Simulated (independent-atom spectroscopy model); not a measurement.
# Angle-resolved photoemission from 7.7 nm SiC on SrTiO₃

Model calculation of the angle-resolved photoelectron peak ratio of a uniform film on a substrate, with effective attenuation lengths from TPP-2M inelastic mean free paths (nominal band gaps) corrected for elastic scattering by the single-scattering albedo, Dirac-Hartree-Slater cross sections, magic-angle geometry in the dipole approximation. Angles are from the surface normal. Film SiC (3.08 g/cm³) on SrTiO₃ (5.12 g/cm³), photon energy 1486.7 eV, peaks C 1s (film) and O 1s (substrate).

Attenuation lengths: 2.35 nm for the film peak in the film, 1.93 nm for the substrate peak in the film and 1.58 nm in the substrate.

The ratio is R = R∞·[1 − exp(−d/(L_f cos θ))]/exp(−d/(L_s cos θ)), with L_f and L_s the first two lengths and R∞ = 0.4628 the ratio of the bulk signals, which holds the third.

```tsv
emission angle (°)	film/substrate ratio
0	24.2
10	25.7
20	31.4
30	45.5
40	83.8
45	130
50	229
```
